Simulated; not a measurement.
Input file for the program:

Input:
```yaml
crystal:
  lattice:
    - [7.1290762935, 0.0, 0.0]
    - [0.0, 10.0255675603, 0.0]
    - [0.0, 0.0, 7.038790608]
  atoms:
    - { symbol: Ba, position: [0.0464843951, 0.25, 0.0098181827] }
    - { symbol: Ba, position: [0.9535156049, 0.75, 0.9901818173] }
    - { symbol: Ba, position: [0.4535156049, 0.75, 0.5098181827] }
    - { symbol: Ba, position: [0.5464843951, 0.25, 0.4901818173] }
    - { symbol: Zr, position: [0.0, 0.0, 0.5] }
    - { symbol: Zr, position: [0.5, 0.0, 0.0] }
    - { symbol: Zr, position: [0.5, 0.5, 0.0] }
    - { symbol: Zr, position: [0.0, 0.5, 0.5] }
    - { symbol: S, position: [0.9941723266, 0.25, 0.5627850306] }
    - { symbol: S, position: [0.0058276734, 0.75, 0.4372149694] }
    - { symbol: S, position: [0.5058276734, 0.75, 0.0627850306] }
    - { symbol: S, position: [0.4941723266, 0.25, 0.9372149694] }
    - { symbol: S, position: [0.2114249009, 0.9671608738, 0.788529905] }
    - { symbol: S, position: [0.7885750991, 0.0328391262, 0.211470095] }
    - { symbol: S, position: [0.2885750991, 0.0328391262, 0.288529905] }
    - { symbol: S, position: [0.7114249009, 0.9671608738, 0.711470095] }
    - { symbol: S, position: [0.7114249009, 0.5328391262, 0.711470095] }
    - { symbol: S, position: [0.2885750991, 0.4671608738, 0.288529905] }
    - { symbol: S, position: [0.7885750991, 0.4671608738, 0.211470095] }
    - { symbol: S, position: [0.2114249009, 0.5328391262, 0.788529905] }
kpoints:
  mp_grid: { grid: [4, 3, 4] }
hamiltonian:
  xc: r2scan
  pseudopotentials: { kind: paw }
scf:
  occupations: { method: fixed }
output:
  optics: { e_range: [0.0, 15.0], de: 0.05, sigma: 0.1, bands: { spectra_wanted_up_to: 12 eV } }
```

Output (shortened):

```
output.optics: the spectra are integrated over the Brillouin zone by k·p interpolation around the k-points, where levels, occupations, output.optics.sigma and …
Pseudopotential: Ba, paw, valence charge 10
Pseudopotential: Zr, paw, valence charge 12
Pseudopotential: S, paw, valence charge 6
Functional definition: r2SCAN
Crystal: 20 atoms, lattice volume = 503.084 Å³
Basis set: ecut = 500 eV, 12757 PW (Γ), exchange–correlation on 216×300×216 points (64 copies of the dense FFT grid, shifted against one another)
Bands: 100, of which v1, the nominal top of the filled ones, is band 80 counted from 1 (79 counted from 0)
Symmetry: 8 space group operations
Space group: Pnma (ITA 62), of the structure as read, at distance tolerance 8.0e-5 Å
k-points: 18 of 48
SCF iter   1: F=—  HF=-51550.271352 eV  |F-HF|=—  |Δ(HF+E_count)|=         —  Δρ=6.31e-3  dr2=3.19e-1  dr2_τ=1.28e-1  ethr=1.77e-3  ⟨swp⟩=4.9  Hψ=6070  notcnv=0  defer=305
preconditioner: auto → Resta (q_TF=auto, 2.254 Å⁻¹)
SCF iter   2: F=—  HF=-51550.558599 eV  |F-HF|=—  |Δ(HF+E_count)|=   2.87e-1  Δρ=3.04e-3  dr2=4.37e-2  dr2_τ=5.52e-3  ethr=2.00e-4  ⟨swp⟩=3.8  Hψ=3597  notcnv=0  defer=322
SCF iter   3: F=—  HF=-51550.557472 eV  |F-HF|=—  |Δ(HF+E_count)|=   1.13e-3  Δρ=8.72e-4  dr2=2.81e-3  dr2_τ=2.19e-4  ethr=2.73e-5  ⟨swp⟩=3.1  Hψ=2582  notcnv=0  defer=324
SCF iter   4: F=—  HF=-51550.557974 eV  |F-HF|=—  |Δ(HF+E_count)|=   5.02e-4  Δρ=1.42e-4  dr2=1.45e-4  dr2_τ=4.20e-6  ethr=1.76e-6  ⟨swp⟩=2.0  Hψ=2737  notcnv=0  defer=324
SCF iter   5: F=—  HF=-51550.558019 eV  |F-HF|=—  |Δ(HF+E_count)|=   4.48e-5  Δρ=6.17e-5  dr2=3.37e-5  dr2_τ=1.93e-6  ethr=9.08e-8  ⟨swp⟩=2.0  Hψ=2778  notcnv=0  defer=301
SCF iter   6: F=—  HF=-51550.558018 eV  |F-HF|=—  |Δ(HF+E_count)|=   4.80e-7  Δρ=1.19e-5  dr2=8.52e-7  dr2_τ=3.34e-8  ethr=2.11e-8  ⟨swp⟩=2.0  Hψ=2152  notcnv=0  defer=253
SCF iter   7: F=—  HF=-51550.558070 eV  |F-HF|=—  |Δ(HF+E_count)|=   5.16e-5  Δρ=2.46e-6  dr2=4.16e-8  dr2_τ=1.09e-9  ethr=5.32e-10  ⟨swp⟩=2.1  Hψ=2835  notcnv=0  defer=252
SCF iter   8: F=—  HF=-51550.558070 eV  |F-HF|=—  |Δ(HF+E_count)|=   1.60e-8  Δρ=5.18e-7  dr2=2.00e-9  dr2_τ=1.14e-10  ethr=2.60e-11  ⟨swp⟩=2.0  Hψ=2667  notcnv=0  defer=252
SCF iter  10: F=-51550.558070 eV  HF=-51550.558070 eV  |F-HF|=2.18e-11  |Δ(HF+E_count)|=  1.46e-11  Δρ=2.41e-8  dr2=5.07e-12  dr2_τ=4.79e-13  ethr=1.00e-12  ⟨swp⟩=14.2  Hψ=9890  notcnv=0
SCF 1 converged in 10 iterations: F = -51550.558070 eV  dr2 = 5.07e-12
NSCF: frozen V_eff on 18 k-points
Optics k sum: 0 of 18 k-points
Optics k sum: 1 of 18 k-points
Optics k sum: 2 of 18 k-points
Optics k sum: 3 of 18 k-points
Optics k sum: 4 of 18 k-points
Optics k sum: 5 of 18 k-points
Optics k sum: 6 of 18 k-points
Optics k sum: 7 of 18 k-points
Optics k sum: 8 of 18 k-points
Optics k sum: 9 of 18 k-points
Optics k sum: 10 of 18 k-points
Optics k sum: 11 of 18 k-points
Optics k sum: 12 of 18 k-points
Optics k sum: 13 of 18 k-points
Optics k sum: 14 of 18 k-points
Optics k sum: 15 of 18 k-points
Optics k sum: 16 of 18 k-points
Optics k sum: 17 of 18 k-points
Optics k sum: 18 of 18 k-points
Optics k sum: 0 of 18 k-points
Optics k sum: 1 of 18 k-points
Optics k sum: 2 of 18 k-points
Optics k sum: 3 of 18 k-points
Optics k sum: 4 of 18 k-points
Optics k sum: 5 of 18 k-points
Optics k sum: 6 of 18 k-points
Optics k sum: 7 of 18 k-points
Optics k sum: 8 of 18 k-points
Optics k sum: 9 of 18 k-points
Optics k sum: 10 of 18 k-points
Optics k sum: 11 of 18 k-points
Optics k sum: 12 of 18 k-points
Optics k sum: 13 of 18 k-points
Optics k sum: 14 of 18 k-points
Optics k sum: 15 of 18 k-points
Optics k sum: 16 of 18 k-points
Optics k sum: 17 of 18 k-points
Optics k sum: 18 of 18 k-points
NSCF: frozen V_eff on 1 k-points
NSCF: frozen V_eff on 1 k-points
NSCF: frozen V_eff on 1 k-points
NSCF: frozen V_eff on 1 k-points
output.optics: what the bands over the 201 summed would add to eps1, eps2 and the energy-loss function is held between a lower and an upper bound (14 Lanczos …
SCF converged after 10 iterations
Free energy (F): -51550.558070 eV
Harris-Foulkes:  -51550.558070 eV  (|F-HF|=2.18e-11)
Internal energy: -51550.558070 eV  (E = F + TS)
E sigma→0 (E₀):  -51550.558070 eV
Fermi energy:    7.058064 eV
--- Per-component energies (eV) ---
  E_band       = -867.397691
  E_kinetic    = 3288.848546
  E_local      = -6091.801542  (includes V_loc(G=0)·N_el)
  E_nonlocal   = 866.960459
  E_hartree    = 2019.938395
  E_xc         = -2364.680792
  E_vxc        = -2582.444309  (∫ρ·V_xc dr)
  E_paw        = -40199.693836  (= ΣΔE_a)
  E_vpaw       = -519.580201  (= ΣTr[D̂ρ^β])
  E_aug_tail   = 0.000046  (compensation charges beyond the density's cutoff)
  E_vtau       = 130.742579  (kinetic-family band-sum trace: ∫τ·v_τ [+ j·A + Jᵃ·Aᵃ] dr)
  E_ewald      = -9068.434842
  E_core_change = -1.694504  (= ΣΔE_core)
  E_smearing   =  0.000000  (= −TS)
  E_closure    = 0.000000  (closes the sum)
  Σ components = -51550.558070   (vs F -51550.558070, Δ=0.00e0)
  [band-id]    e_kinetic+e_local+e_nonlocal+2·e_hartree+e_vxc+e_vpaw+e_augmentation_tail+e_vtau = -867.397631   (vs E_band -867.397691, Δ=6.05e-5)
--- Band table (eV; the first three rows and the last of 18) ---
  k-point 0: bands = ["-43.5224", "-43.5221", "-43.5219", "-43.5217", "-20.8536", "-20.8517", "-20.8467", "-20.8460", "-20.8402", "-20.8389", "-20.8333", "-20.8303", "-20.8286", "-20.8281", "-20.8211", "-20.8201", "-20.0278", "-20.0215", "-20.0180", …
  k-point 1: bands = ["-43.5223", "-43.5221", "-43.5220", "-43.5218", "-20.8531", "-20.8518", "-20.8443", "-20.8434", "-20.8380", "-20.8364", "-20.8334", "-20.8315", "-20.8307", "-20.8300", "-20.8238", "-20.8225", "-20.0260", "-20.0208", "-20.0188", …
  k-point 2: bands = ["-43.5222", "-43.5222", "-43.5219", "-43.5219", "-20.8523", "-20.8523", "-20.8382", "-20.8382", "-20.8372", "-20.8372", "-20.8343", "-20.8343", "-20.8301", "-20.8301", "-20.8276", "-20.8276", "-20.0223", "-20.0223", "-20.0179", …
  k-point 17: bands = ["-43.5221", "-43.5221", "-43.5220", "-43.5220", "-20.8484", "-20.8484", "-20.8447", "-20.8447", "-20.8436", "-20.8436", "-20.8369", "-20.8369", "-20.8235", "-20.8235", "-20.8230", "-20.8230", "-20.0204", "-20.0204", "-20.0193", …
```

Cost: roughly 70 core-minutes on shared cores.

The r²SCAN relaxation kept the symmetry of its start. No spin polarisation was allowed. Spin–orbit coupling is left out wherever it is not named.

Potentials: the later of the program's two PAW sets.

The program is a plane-wave DFT code.
